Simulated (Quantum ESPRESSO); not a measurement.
```yaml
crystal:
  lattice:
    - [0.00000, 4.47663, 4.47663]
    - [4.47663, 0.00000, 4.47663]
    - [4.47663, 4.47663, 0.00000]
  atoms:
    - { symbol: K, position: [0.75000, 0.75000, 0.75000] }
    - { symbol: K, position: [0.25000, 0.25000, 0.25000] }
    - { symbol: K, position: [0.50000, 0.50000, 0.50000] }
    - { symbol: Sc, position: [0.00000, 0.00000, 0.00000] }
    - { symbol: F, position: [0.77990, 0.22010, 0.22010] }
    - { symbol: F, position: [0.22010, 0.77990, 0.77990] }
    - { symbol: F, position: [0.22010, 0.77990, 0.22010] }
    - { symbol: F, position: [0.77990, 0.22010, 0.77990] }
    - { symbol: F, position: [0.22010, 0.22010, 0.77990] }
    - { symbol: F, position: [0.77990, 0.77990, 0.22010] }
```
The cell was made here from a computed Materials Project entry: F5 and its equivalents moved by 0.04 Å along (-1.00, 0.00, 0.00), space group kept. The parent is K3ScF6 in Fm-3m; whether this form has been observed was not checked. Stability against distortions was not tested. The run has no spin polarisation.

A lattice sum over point charges, one formal value an element (K +1, Sc +3, F -1), with no Sternheimer factor, costs far less than a self-consistent run. Taken along the main axis of each site's self-consistent tensor, it gives:

| site | V along that axis, point charges (a.u.) |
|---|---|
| F (atoms 5, 6, 7, 8, 9, 10) | 0.099 |

How do the values of a PBE PAW density (pw.x of a modified build of Quantum ESPRESSO, JTH datasets) with the all-electron reconstruction of Petrilli and co-workers compare?


```csv
site,"Vzz, PAW (a.u.)",PAW over point charges
F,0.048,0.5
```
  Cores are frozen. Against all-electron runs on small test molecules, this scheme's |Vzz| missed by −6 to +4 % (−29 % in KF) on F.
